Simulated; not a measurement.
Question: WN in space group P-6m2 (No. 187; N on 1a, W on 1d) is relaxed with PBEsol (plane waves, PAW). What lattice parameters of the conventional cell result?

Answer: a = 2.841 Å, c = 2.879 Å.

Question: Is it a metal or does it have a gap at this level?

Answer: No gap at this level.

The workflow started from an entry of the Crystallography Open Database (COD), which files this formula under 2 space groups. Its standing as an ambient phase is unchecked. The cell was relaxed with PBEsol under the symmetry of its start; of distortions, only those at the zone centre were tested. No spin polarisation was allowed. With an odd number of electrons in the cell and no spin polarisation, the count alone makes it a metal. Scalar-relativistic: spin–orbit coupling is off unless named, which matters more the heavier the elements.

Potentials: the earlier of the program's two PAW sets. The files were generated under PBE; for other functionals the program regenerates the frozen cores, and for LDA and PBEsol the local potential too.
